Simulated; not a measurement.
Ru:
```
Ru
1.0
    0.00000     1.88896     1.88896
    1.88896     0.00000     1.88896
    1.88896     1.88896     0.00000
Ru
1
Direct
  0.00000   0.00000   0.00000
```

Relaxed with r²SCAN+D4. Special points in fractions of this cell's reciprocal vectors: Γ (0.000, 0.000, 0.000); X (0.500, 0.000, 0.500); U (0.625, 0.250, 0.625); K (0.375, 0.375, 0.750); L (0.500, 0.500, 0.500); W (0.500, 0.250, 0.750).

Question: List the band energies nearest the Fermi level at these points for DFT-r²SCAN+D4 with PAW potentials.

Answer: In eV from the Fermi level; about four levels below and three above (degenerate sets whole), none deeper than 8.9 eV; … stands for higher levels left out; points with the same levels are listed once.

```json
[
 {"k": "Γ", "below": "-8.29 -2.73 -2.73 -2.73", "above": "…"},
 {"k": "X", "below": "-6.76 -6.27", "above": "1.75 …"},
 {"k": "U", "below": "-5.79 -4.84 -1.58", "above": "0.14 …"},
 {"k": "L", "below": "-6.41 -2.87 -2.87", "above": "1.07 …"},
 {"k": "W", "below": "-5.21 -3.66 -3.66 -0.54", "above": "…"}
]
```

Space group Fm-3m (fcc (Cu type)). The workflow started from an entry of the Crystallography Open Database (COD), which files this formula under 2 space groups. It is not the phase usual at ambient conditions (space group No. 194). The r²SCAN+D4 relaxation kept the symmetry of its start; whether a distortion lowers the energy is not shown. The run is not spin-polarised. The pairwise dispersion correction was not fitted to metals. Spin–orbit coupling is left out wherever it is not named.

Potentials: the later of the program's two PAW sets.
